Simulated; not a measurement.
MgO:
```
CELL_PARAMETERS angstrom
      0.00000     2.10106     2.10106
      2.10106     0.00000     2.10106
      2.10106     2.10106     0.00000
ATOMIC_POSITIONS crystal
  Mg 0.00000 0.00000 0.00000
  O  0.50000 0.50000 0.50000
```

Relaxed with HSE06.

**Question.** Give charges and volumes of the symmetry-independent atoms from Bader basins, DFT-HSE06 with PAW potentials.

**Answer.** 

| atom | Bader charge (e) | Bader volume (Å³) |
|---|---|---|
| Mg1 | +1.74 | 4.5 |
| O2 | -1.74 | 14.1 |

Space group Fm-3m (rock salt). The cell was relaxed with HSE06 under the symmetry of its start.

Potentials: the earlier of the program's two PAW sets. The files were generated under PBE; for other functionals the program regenerates the frozen cores, and for LDA and PBEsol the local potential too.
